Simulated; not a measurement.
HgO (space group P3_121)

```
HgO
1.0
    3.52140     0.00000     0.00000
   -1.76070     3.04963     0.00000
    0.00000     0.00000     8.61655
Hg O
3 3
Direct
  0.00000   0.24616   0.16667
  0.75384   0.75384   0.50000
  0.24616   0.00000   0.83333
  0.00000   0.53463   0.66667
  0.46537   0.46537   0.00000
  0.53463   0.00000   0.33333
```

The slice is a (0001) plane (indices of the conventional cell) through the point (0.000, 0.535, 0.667) (fractional), spanned by u = [110] and v = [1 -1 0] in vectors of this cell: u (3.52 Å) and v (6.10 Å, at 90° to u). It covers one period; positions are fractions (u, v).

Computed with LDA (plane waves to 420 eV, PAW, scalar-relativistic). k mesh 11×11×4. These are valence fields of a PAW run, semicore shells included where kept as valence: close to a nucleus they are smooth pseudo fields. HgO was relaxed with its symmetry unable to fall. Spin-orbit coupling is left out, though Hg is heavy. This structure of HgO comes from the Materials Project and wasn't matched to a measured cell, so whether it has been observed is unchecked; the measured ambient cells at hand have space group No. 62.

Q: Sketch the electrostatic potential energy of an electron, from the cell's mean on this plane as a map.

A: 
```tsv
v \ u	0.00	0.12	0.25	0.38	0.50	0.62	0.75	0.88
0.86	5.3	5.0	6.1	6.3	7.2	8.4	8.6	6.6
0.71	6.6	7.1	8.0	8.8	9.2	9.2	8.4	7.2
0.57	8.5	9.2	8.6	x	x	x	8.0	8.6
0.43	7.4	8.8	8.2	x	x	x	5.5	6.6
0.29	8.0	8.5	8.1	7.1	6.1	6.4	6.7	7.3
0.14	8.3	8.6	9.1	8.2	7.8	8.4	9.2	8.6
0.00	x	x	6.1	7.8	8.2	9.2	7.9	x
```

Values: electrostatic potential energy of an electron, from the cell's mean, in eV. Points within 0.8 Å of a nucleus are blanked (x), as the pseudised field means little there. The zero, the cell's mean, hangs on the PAW cores.
